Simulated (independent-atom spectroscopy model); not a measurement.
Model calculation of the specular X-ray reflectivity by Parratt recursion with Névot-Croce roughness and Henke factors; no beam divergence or background; θ is the grazing angle of incidence, not 2θ. Photon energy 8047.8 eV (λ = 1.5406 Å).

Task: A film of SiC lies on GaAs (density 5.32 g/cm³, roughness 0.83 nm). What thickness, density and surface roughness give this curve?

(θ (°), log₁₀ R): (0.100, -0.01), (0.150, -0.01), (0.200, -0.02), (0.250, -0.04), (0.300, -0.48), (0.350, -0.96), (0.400, -1.48), (0.450, -2.56), (0.500, -2.48), (0.550, -2.20), (0.600, -2.36), (0.650, -2.86), (0.700, -3.48), (0.750, -3.15), (0.800, -3.01), (0.850, -3.17), (0.900, -3.60), (0.950, -4.00), (1.000, -3.76), (1.050, -3.65), (1.100, -3.78), (1.150, -4.13), (1.200, -4.43), (1.250, -4.30), (1.300, -4.21), (1.350, -4.31), (1.400, -4.59), (1.450, -4.83), (1.500, -4.79), (1.550, -4.72), (1.600, -4.80), (1.650, -5.01), (1.700, -5.21), (1.750, -5.23), (1.800, -5.20), (1.850, -5.27), (1.900, -5.43), (1.950, -5.60), (2.000, -5.66), (2.050, -5.67), (2.100, -5.73), (2.150, -5.86), (2.200, -6.00), (2.250, -6.08), (2.300, -6.12), (2.350, -6.18), (2.400, -6.29), (2.450, -6.41), (2.500, -6.50), (2.550, -6.56)

Result: The curve was made with thickness 17 nm, density 3.06 g/cm³ and roughness 0.49 nm. In a fit the fringe spacing fixes the thickness, the fringe contrast the density (the film is lighter than the substrate, whose critical angle can dominate), and the decay at high angle the roughness. Three successive clear minima on this grid, from 1.2° to 1.75°, give λ/(2Δsin θ) ≈ 16 nm without a refraction correction.
